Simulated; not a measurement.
An input:

Input:
```yaml
crystal:
  lattice:
    - [4.7048, 0.0, 0.0]
    - [0.0, 4.7048, 0.0]
    - [0.0, 0.0, 3.1338]
  atoms:
    - { symbol: Zn, position: [0.0, 0.0, 0.0] }
    - { symbol: Zn, position: [0.5, 0.5, 0.5] }
    - { symbol: F, position: [0.3024, 0.3024, 0.0] }
    - { symbol: F, position: [0.1976, 0.8024, 0.5] }
    - { symbol: F, position: [0.6976, 0.6976, 0.0] }
    - { symbol: F, position: [0.8024, 0.1976, 0.5] }
kpoints:
  mp_grid: { grid: [5, 5, 8] }
basis: { xc_grid: 2 }
hamiltonian:
  xc: pbesol
  pseudopotentials: { kind: paw }
scf:
  occupations: { method: gaussian, width: 0.05 }
relax:
  f_tol: 0.02
  max_steps: 150
  cell: {}
output: { eigenvalues: true }
```

### Question
How many symmetry operations and irreducible k-points will the run report?

### Answer
16 operations, 30 of 200 k-points.

### Question
With a cutoff of 420 eV, how many plane waves at Γ?

### Answer
1379.

It took around 14 core-seconds (rough) on shared server cores.

Space group P4_2/mnm (rutile). Symmetry was held in the PBEsol relaxation.

Potentials: the later of the program's two PAW sets.

The program is a plane-wave DFT code.
